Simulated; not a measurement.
Geometry optimisation: input, command and trajectory.

```yaml
crystal:
  lattice:
    - [5.9186513067, -1.6381149423, 0.0083582549]
    - [5.9186513067, 1.6381149423, 0.0083582549]
    - [-1.7527039329, 0.0, 7.4316923877]
  atoms:
    - { symbol: Zr, position: [0.4741599513, 0.4741599513, 0.1921778667] }
    - { symbol: Zr, position: [0.5258400487, 0.5258400487, 0.8078221333] }
    - { symbol: Sc, position: [0.8085743858, 0.8085743858, 0.8625430431] }
    - { symbol: Sc, position: [0.1914256142, 0.1914256142, 0.1374569569] }
    - { symbol: Sc, position: [0.8668529619, 0.8668529619, 0.4736098382] }
    - { symbol: Sc, position: [0.1331470381, 0.1331470381, 0.5263901618] }
basis:
  ecutwfc: 420
kpoints:
  mp_grid: { grid: [12, 12, 6] }
hamiltonian:
  xc: pbe
  dispersion: d3bj
scf:
  occupations: { method: gaussian, width: 0.1 }
output:
  forces: true
  stress: true
  eigenvalues: true
relax:
  adjacent_minimum: "off"
  f_tol: 0.005
  max_steps: 50
  cell: { stress_tol: 0.05 }
```

```bash
dft run input.yaml --threads 1 --pin off --max-ram 2560MiB --backend cpu --events-out ev --progress --plain --runs-dir out
```

These are results of DFT PBE+D3(BJ), scalar-relativistic, plane waves, PAW, not measurements.

Of 5 frames 5 are shown, positions in Å and forces in eV/Å; the SCF threshold varies from step to step. Steps run on the plane waves of an earlier cell, with a Pulay correction in the pressure. The basis is chosen afresh for the last frame, the zero of the energies, and at times for earlier ones too; energy and pressure step there, also at an unchanged geometry.

```xyz
6
Lattice="5.9187 -1.6381 0.0084 5.9187 1.6381 0.0084 -1.7527 0.0000 7.4317" Properties=species:S:1:pos:R:3:forces:R:3 pbc="T T T" step=1 free_energy_over_end_meV_per_atom=10.52 pressure_GPa=-3.00
Zr    5.2759    0.0000    1.4361   -0.0038    0.0000    0.0027
Zr    4.8087    0.0000    6.0123    0.0038    0.0000   -0.0027
Sc    8.0596    0.0000    6.4237   -0.0035    0.0000   -0.0027
Sc    2.0250    0.0000    1.0247    0.0035    0.0000    0.0027
Sc    9.4311    0.0000    3.5342   -0.0024    0.0000   -0.0011
Sc    0.6535    0.0000    3.9142    0.0024    0.0000    0.0011
6
Lattice="5.7696 -1.5956 0.0058 5.7696 1.5956 0.0058 -1.7115 0.0000 7.2448" Properties=species:S:1:pos:R:3:forces:R:3 pbc="T T T" step=2 free_energy_over_end_meV_per_atom=4.91 pressure_GPa=2.36
Zr    5.1389    0.0000    1.3984   -0.0387    0.0000    0.0353
Zr    4.6887    0.0000    5.8580    0.0387    0.0000   -0.0353
Sc    7.8497    0.0000    6.2559   -0.0495    0.0000   -0.0121
Sc    1.9779    0.0000    1.0005    0.0495    0.0000    0.0121
Sc    9.1853    0.0000    3.4402   -0.0416    0.0000    0.0046
Sc    0.6424    0.0000    3.8162    0.0416    0.0000   -0.0046
6
Lattice="5.8265 -1.6142 0.0079 5.8265 1.6142 0.0079 -1.7258 0.0000 7.3277" Properties=species:S:1:pos:R:3:forces:R:3 pbc="T T T" step=3 free_energy_over_end_meV_per_atom=-0.12 pressure_GPa=-0.12
Zr    5.1884    0.0000    1.4193   -0.0034    0.0000   -0.0011
Zr    4.7388    0.0000    5.9243    0.0034    0.0000    0.0011
Sc    7.9282    0.0000    6.3309   -0.0054    0.0000    0.0011
Sc    1.9991    0.0000    1.0127    0.0054    0.0000   -0.0011
Sc    9.2766    0.0000    3.4855   -0.0005    0.0000   -0.0007
Sc    0.6507    0.0000    3.8581    0.0005    0.0000    0.0007
6
Lattice="5.8205 -1.6135 0.0090 5.8205 1.6135 0.0090 -1.7227 0.0000 7.3265" Properties=species:S:1:pos:R:3:forces:R:3 pbc="T T T" step=4 free_energy_over_end_meV_per_atom=-0.15 pressure_GPa=-0.01
Zr    5.1828    0.0000    1.4199   -0.0024    0.0000    0.0012
Zr    4.7355    0.0000    5.9246    0.0024    0.0000   -0.0012
Sc    7.9203    0.0000    6.3314   -0.0023    0.0000   -0.0008
Sc    1.9981    0.0000    1.0131    0.0023    0.0000    0.0008
Sc    9.2673    0.0000    3.4871   -0.0002    0.0000   -0.0001
Sc    0.6510    0.0000    3.8574    0.0002    0.0000    0.0001
6
Lattice="5.8205 -1.6135 0.0090 5.8205 1.6135 0.0090 -1.7227 0.0000 7.3265" Properties=species:S:1:pos:R:3:forces:R:3 pbc="T T T" step=5 free_energy_over_end_meV_per_atom=0.00 pressure_GPa=-0.01
Zr    5.1828    0.0000    1.4199   -0.0024    0.0000    0.0011
Zr    4.7355    0.0000    5.9246    0.0024    0.0000   -0.0011
Sc    7.9203    0.0000    6.3314   -0.0023    0.0000   -0.0007
Sc    1.9981    0.0000    1.0131    0.0023    0.0000    0.0007
Sc    9.2673    0.0000    3.4871   -0.0003    0.0000    0.0000
Sc    0.6510    0.0000    3.8574    0.0003    0.0000    0.0000
```

It took 3.5 min on 1 thread of Intel(R) Xeon(R) 6975P-C (Granite Rapids) (shared host), peak memory 1.3 GiB.